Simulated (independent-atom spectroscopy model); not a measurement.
# Rb₃AlF₆: photoelectron survey

Material: Rb₃AlF₆, density 3.815 g/cm³ (from a DFT-relaxed cell). Peak areas are calculated for a homogeneous solid (computed cross sections, dipole angular factors, TPP-2M paths, tabulated binding energies of the elements, no chemical shifts). The TPP-2M gap parameter is set to 0, which shortens the paths if the solid is an insulator. At this photon energy non-dipole terms are ignored and TPP-2M is extrapolated. Listed are full shells bound by more than 14 eV, with kinetic energy above 150 eV and area above 1 % of the strongest (a doublet is listed only if both partners pass the cuts on binding and kinetic energy, and then whole if its stronger partner passes 1 %); Auger lines and the 2s levels of N, O and F are left out, and shallow levels are bands in real solids.

Conditions: photon energy 9251.7 eV, 90° between source and analyser.

Peaks as binding energy (eV) (assignment, relative intensity): 15.3 (Rb 4p3/2, 1.3), 16.3 (Rb 4p1/2, 0.73), 30.5 (Rb 4s, 2.8), 239.1 (Rb 3p3/2, 12.2), 248.7 (Rb 3p1/2, 6.8), 326.7 (Rb 3s, 19.9), 685.4 (F 1s, 18.8), 1559.0 (Al 1s, 13.0), 1804.0 (Rb 2p3/2, 72.4), 1864.0 (Rb 2p1/2, 40.3), 2065.0 (Rb 2s, 100.0).
